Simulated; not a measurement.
# Energy ranking of LuNO structures

Level of theory: DFT PBE, scalar-relativistic, plane waves, PAW. Settings: cutoff 420 eV, Γ-centred meshes spaced at most about 0.3 Å⁻¹, and about 0.25 Å⁻¹ or finer for metals (2π included), Gaussian smearing. No spin polarisation.

The zero of energy is the elements' standard structures at the same level (N₂, O₂ as molecules); no fitted shifts are applied.

These are static total energies at zero pressure. Only the structures computed here compete, so a lower one can exist. The k mesh leaves some 4 meV/atom of noise in the energy of each metallic cell.

Invented guesses were relaxed alike, and ends that match in structure were merged. ΔE counts from the first row. Coordination counts N or O atoms around Lu (for each partner element, those within 1.25 times its shortest distance or 1.15 times the sum of covalent radii, where it is the nearest in units of that sum or under 1.3; a plus sign parts groups by distance over the sum of covalent radii). The ends were matched against large subsets of the Crystallography Open Database and the Materials Project, so a missing match doesn't prove that a structure is unreported.

| # | reached from | type and space group | atoms | Å³/atom | coordination | ΔE (meV/atom) | gap on mesh (eV) | in databases |
| --- | --- | --- | --- | --- | --- | --- | --- | --- |
| 1 | RbMnSb type (P4/nmm) | P4/nmm (No. 129) | 6 | 10.9 | Lu 9 | 0 | 0.00 | no match |
| 2 | LaGeRu type (P4/nmm) | P4/nmm (No. 129) | 6 | 13.8 | Lu 5 | 412 | 0.00 | no match |
| 3 | BaAlSn type (P-6m2) | P-6m2 (No. 187) | 3 | 13.0 | Lu 3+6 | 790 | 0.00 | no match |
| 4 | TbCoC type (Pmmm), changed on relaxing | P4/mmm (No. 123) | 3 | 12.6 | Lu 4+8 | 984 | 0.00 | no match |
| 5 | NdCuSi type (P6_3/mmc) | P6_3/mmc (No. 194) | 6 | 11.2 | Lu 12 | 1006 | 0.00 | no match |
| 6 | EuNiP type (P-6m2) | P-6m2 (No. 187) | 3 | 13.4 | Lu 3+6 | 1022 | 0.00 | no match |
| 7 | TmCuSi type (P-6m2) | P-6m2 (No. 187) | 3 | 11.3 | Lu 12 | 1024 | 0.00 | no match |

The lowest: Space group P4/nmm (No. 129), tetragonal, a = 3.111 Å, c = 6.782 Å. Around Lu lie 5 O at 2.28–2.36 Å and 4 N at 2.47 Å; N is surrounded by 4 N at 2.20 Å and 4 Lu at 2.47 Å; around O lie 5 Lu at 2.28–2.36 Å. Its energy over the elements is −1.54 eV/atom. It lies below the elements, which doesn't yet make it stable against other compounds or structures. An observed structure of this formula, if there is one, may be missing.

```cif
data_structure
_symmetry_space_group_name_H-M 'P4/nmm:1'
_symmetry_Int_Tables_number 129
_cell_length_a 3.1108
_cell_length_b 3.1108
_cell_length_c 6.7822
_cell_angle_alpha 90.000
_cell_angle_beta 90.000
_cell_angle_gamma 90.000
_cell_volume 65.63
loop_
_atom_site_label
_atom_site_type_symbol
_atom_site_symmetry_multiplicity
_atom_site_Wyckoff_symbol
_atom_site_fract_x
_atom_site_fract_y
_atom_site_fract_z
_atom_site_occupancy
Lu1 Lu 2 c 0.00000 0.50000 0.28252 1
N1 N 2 a 0.00000 0.00000 0.00000 1
O1 O 2 c 0.00000 0.50000 0.62987 1
```

The second: Space group P4/nmm (No. 129), tetragonal, a = 3.685 Å, c = 6.112 Å. Lu is surrounded by 4 O at 2.16 Å and 1 N at 2.26 Å; N has 1 Lu at 2.26 Å; around O lie 4 Lu at 2.16 Å and 4 O at 2.61 Å. Counting N or O atoms around Lu, the first has Lu 9 and the second has Lu 5. Cells relaxed within their symmetry can be saddle points. Some types were kept out of the candidates beforehand, so the set may lack a known form.
